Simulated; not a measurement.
Starting cell, SiO₂ (space group Imma):

```
CELL_PARAMETERS angstrom
     -2.61521     4.72572     4.44057
      2.61521    -4.72572     4.44057
      2.61521     4.72572    -4.44057
ATOMIC_POSITIONS crystal
  Si 0.92669 0.84379 0.08290
  Si 0.07331 0.15621 0.91710
  Si 0.26090 0.84379 0.41710
  Si 0.73910 0.15621 0.58290
  O  0.12655 0.87655 0.25000
  O  0.87345 0.12345 0.75000
  O  0.78918 0.50000 0.78918
  O  0.21082 0.50000 0.21082
  O  0.21082 0.00000 0.71082
  O  0.78918 0.00000 0.28918
  O  0.00000 0.00000 0.00000
  O  0.50000 0.00000 0.50000
```

A phonon eigenvector at Γ is frozen into this cell: atom i moves by Q times the vector below, so Q is the largest atomic displacement, in Å. The cell is held.

```
atom       x      y       z
----  ------  -----  ------
Si1    0.392  0.000   0.000
Si2   -0.392  0.000   0.000
Si3   -0.392  0.000   0.000
Si4    0.392  0.000   0.000
O7     0.785  0.000  -0.619
O8    -0.785  0.000   0.619
O9    -0.785  0.000  -0.619
O10    0.785  0.000   0.619
```

Atoms not listed stay in place.

The numbers are results of LDA (plane waves to 420 eV, PAW, scalar-relativistic), not measurements. k mesh 6×6×6 (Γ-centred), Fermi-Dirac smearing 0.05 eV. E stands for the smeared free energy. SiO2 was relaxed with its symmetry unable to fall, and it is a saddle point, not a minimum: another phonon mode at Γ is imaginary (57i cm⁻¹), while the mode scanned here is a stable one. This structure of SiO2 comes from the Materials Project and wasn't matched to a measured cell, so whether it has been observed is unchecked; the measured ambient cells at hand have space group No. 92 or 136 or 152 or 180. ΔE is measured from the undisplaced structure.

```csv
Q (Å),ΔE (meV/cell)
-0.1000,withheld
-0.0833,2.9
-0.0667,1.8
-0.0500,1.0
-0.0333,0.4
-0.0167,0.1
0.0000,0.0
0.0167,0.1
0.0333,0.4
0.0500,1.0
0.0667,1.8
0.0833,2.9
0.1000,withheld
```

**Question.** Fit an even polynomial form (powers 2, 4) to the given rows and predict ΔE at Q = 0.1000.

**Answer.** Least squares on the 11 given rows: ΔE = (379.6)·Q² + (5558)·Q⁴, in meV/cell with Q in Å; root-mean-square residual 0.01 meV/cell. At 0.1000 the fit gives 4.4 meV/cell; the calculation gives 4.3 meV/cell, so the extrapolation is off by 0.1 (+2.3 %). The quadratic term alone would give 3.8 meV/cell. The rows are rounded to 0.1 meV/cell, which fixes the quartic coefficient only loosely, and a miss of this size can come from that rounding alone.

(A displaced cell: forces are minus the slopes of the energy, force constants its curvatures, and phonons follow from these.)
